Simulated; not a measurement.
According to DFT-r²SCAN with PAW potentials, N in the tetragonal phase (P4_2/mnm; N on 4f) relaxes to a = 4.205 Å, c = 5.376 Å.

It is gapped at this level: 7.89 eV (indirect). The valence maximum lies at A and the conduction minimum at Γ.

The start of the workflow was typed in or built on a structure type; the Crystallography Open Database copy checked does not list it. It is not the usual solid phase (space group No. 205). The cell was relaxed with r²SCAN under the symmetry of its start; its stability against distortions is not shown here. The substance is a gas or liquid at ambient conditions. The volume moved by 19 % from the start of the relaxation. A crystal of weakly bound units computed without a dispersion correction: the cell and the soft elastic constants depend strongly on that.

Potentials: the later of the program's two PAW sets.
